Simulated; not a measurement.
# Property card for FeBiO$_{3}$

FeBiO3:
```
CELL_PARAMETERS angstrom
      2.78908     1.61028     4.62234
     -2.78908     1.61028     4.62234
      0.00000    -3.22056     4.62234
ATOMIC_POSITIONS crystal
  Fe 0.77824 0.77824 0.77824
  Fe 0.27824 0.27824 0.27824
  Bi 0.50013 0.50013 0.50013
  Bi 0.00013 0.00013 0.00013
  O  0.56609 0.10595 0.97267
  O  0.10595 0.97267 0.56609
  O  0.97267 0.56609 0.10595
  O  0.47267 0.60595 0.06609
  O  0.06609 0.47267 0.60595
  O  0.60595 0.06609 0.47267
```
The run is spin-polarised; directions of the spins, atom by atom: ↑ ↓ 0 0 0 0 0 0 0 0.

Space group R3c (No. 161); conventional cell a = b = 5.578 Å, c = 13.867 Å, α = β = 90.00°, γ = 120.00°.

Method: r²SCAN in a plane-wave PAW code. Structure relaxed to zero pressure with the same functional. Other levels are named where they apply.

### Cell and energy

| Quantity | Result |
|---|---|
| Volume per atom | 12.46 Å³ |
| Density | 8.34 g/cm³ |
| Formation energy from the elements (no fitted shifts) | -1.45 eV/atom |

### Electronic structure

| Property | Value |
|---|---|
| Band gap | 1.93 eV (indirect) |
| Valence-band maximum | off the standard path, at k = (0.125, 0.391, 0.281) in fractions of the reciprocal vectors |
| Conduction-band minimum | at T |
| Smallest direct gap on the standard path | 1.95 eV |
| Electron effective mass | 3.5, 3.8, 3.8 mₑ (principal values) |
| Hole effective mass | 0.73, 2.9, 4.7 mₑ (principal values) |

### Magnetism

| Quantity | Result |
|---|---|
| Magnetic order | antiferromagnetic |
| Net moment | 0.00 μB per atom |

### Mechanics

| Quantity | Value |
|---|---|
| Bulk modulus (Birch–Murnaghan fit) | 101 GPa |
| Pressure derivative B′ | 8.0 |

### Charges

| Quantity | Value |
|---|---|
| Bader charges | Fe +1.81, Bi +1.95, O -1.26 e |

Symmetry was held in the r²SCAN relaxation, as lowered by the spin order. Spin order of the final state: antiferromagnetic, chosen from 4 collinear starts compared on coarse meshes (ties went to the first, and starts can fall back to one state), not a proven ground state. Textbook magnetic order: antiferromagnetic. Other orbital occupations within this spin state were not tried. No Hubbard U is applied. Point labels and valley counts follow the cell and symmetry of the run, lower than the named group. The references are the lowest solids computed at this level, not always the standard phases (solids in place of the gases). Scalar-relativistic: spin–orbit coupling is off unless named, which matters more the heavier the elements.

Potentials: the earlier of the program's two PAW sets. The files were generated under PBE; for other functionals the program regenerates the frozen cores, and for LDA and PBEsol the local potential too.
